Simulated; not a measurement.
The relaxed structure here is a generated cell of WS2: the first start was made by a random draw of sites in a space group, and the end was not matched to a known phase here, so it may be hypothetical. Known forms of WS2 include space group No. 194.

The end point of a relaxation of WS₂. Computed with PBE (plane waves to 420 eV, PAW, scalar-relativistic).

```cif
data_S2W
_chemical_formula_sum 'S2 W1'
_space_group_name_H-M_alt 'P 1'
_space_group_IT_number 1
_cell_length_a 3.47110
_cell_length_b 3.47110
_cell_length_c 4.61908
_cell_angle_alpha 90.000
_cell_angle_beta 90.000
_cell_angle_gamma 90.000
loop_
_space_group_symop_operation_xyz
  'x, y, z'
loop_
_atom_site_label
_atom_site_type_symbol
_atom_site_fract_x
_atom_site_fract_y
_atom_site_fract_z
_atom_site_occupancy
S1 S 0.00000 0.00000 0.00000 1
S2 S 0.50000 0.50000 0.50000 1
W1 W 0.00000 0.00000 0.50000 1
```

Find the space group and the Wyckoff positions (tolerance 0.01 Å).

Space group P4/mmm (No. 123); a = b = 3.4711 Å, c = 4.6191 Å, α = β = γ = 90.00°

```json
[
 {"atom": "S", "site": "1a", "symmetry": "4/mmm", "x": "0.0000", "y": "0.0000", "z": "0.0000"},
 {"atom": "S", "site": "1d", "symmetry": "4/mmm", "x": "0.5000", "y": "0.5000", "z": "0.5000"},
 {"atom": "W", "site": "1b", "symmetry": "4/mmm", "x": "0.0000", "y": "0.0000", "z": "0.5000"}
]
```

Give the shortest distances between elements (the closest pairs, up to four, under 3.6 Å).

S–W 2.31 Å; S–S 3.37 Å; W–W 3.47 Å.

```yaml
volume_per_atom: 18.55 Å³
band_gap: no gap (metallic)
Density of states at the Fermi level: about 0.64 states/eV/atom (0.05 eV Fermi–Dirac broadening, 13×13×10 k-mesh)
```

The calculation was run without spin polarisation, so it does not test for magnetism.

The run could not lose the symmetry of its start, so the end can be a saddle point.
